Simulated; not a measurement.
In2O3 (bixbyite), relaxed with PBE (plane waves, PAW): a = 10.2890 Å, b = 10.2890 Å, c = 10.2890 Å, α = 90.00°, β = 90.00°, γ = 90.00°.

| Quantity | Value |
|---|---|
| gap (eV) | 0.93 |
| ΔH_f (eV/atom) | -1.54 |

Question: The same phase is relaxed and computed with r²SCAN in the same code. What are the cell and these values now?

Answer: a = b = c = 10.158 Å, α = β = γ = 90.00°.

- gap (eV) = 1.65
- ΔH_f (eV/atom) = -1.83

All cells were relaxed under the symmetry of their starts (and spin orders); stability against distortions was not tested throughout. Scalar-relativistic: spin–orbit coupling is off unless named, which matters more the heavier the elements.

Potentials: the later of the program's two PAW sets.

The program is a plane-wave DFT code.

Formation energies count from the lowest solids of the elements computed at the same level, not from gases.
